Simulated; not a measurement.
The relaxed structure here is a generated cell of Zn: the first start was made by placing the elements on the sites of a structure type, and the end was not matched to a known phase here, so it may be hypothetical. Known forms of Zn include space group No. 194.

One stationary structure of Zn. Space group Pm-3n (No. 223). Level of theory: PBE (plane waves to 420 eV, PAW, scalar-relativistic).

```cif
data_Zn8
_chemical_formula_sum 'Zn8'
_space_group_name_H-M_alt 'Pm-3n'
_space_group_IT_number 223
_space_group_name_Hall '-P 4n 2 3'
_cell_length_a 4.97125
_cell_length_b 4.97125
_cell_length_c 4.97125
_cell_angle_alpha 90.000
_cell_angle_beta 90.000
_cell_angle_gamma 90.000
loop_
_atom_site_label
_atom_site_type_symbol
_atom_site_symmetry_multiplicity
_atom_site_Wyckoff_symbol
_atom_site_fract_x
_atom_site_fract_y
_atom_site_fract_z
_atom_site_occupancy
Zn1 Zn 6 c 0.00000 0.50000 0.25000 1
Zn2 Zn 2 a 0.00000 0.00000 0.00000 1
```

Volume per atom: 15.36 Å³
Density: 7.07 g/cm³
Band gap: no gap (metallic)
Density of states at the Fermi level: about 0.24 states/eV/atom (0.05 eV Fermi–Dirac broadening, 10×10×10 k-mesh)
Shortest distances: Zn–Zn 2.49 Å
k-mesh: 10×10×10

Band energies at high-symmetry points (eV from the Fermi level; labels of this space group; no spin-orbit coupling), from −5 eV up to 3.2 eV:

```csv
point,energies
Γ,-3.37 -3.37 -3.37 -3.17 -3.14 -3.14 1.82 1.82 2.56 2.56 2.56
X,-2.33 -2.33 -1.96 -1.96 -1.50 -1.50 -1.14 -1.14
M,-1.42 -0.79 -0.43 -0.43 0.17 0.17 0.52 1.10
R,-4.94 -4.94 -4.94 -4.94 -4.94 -4.94 -4.77 -4.77
```

No spin polarisation in the result.

The run could not lose the symmetry of its start: the end is stationary, and may be a saddle point rather than a minimum.

All atoms sit on sites fixed by symmetry, so only the cell could relax.
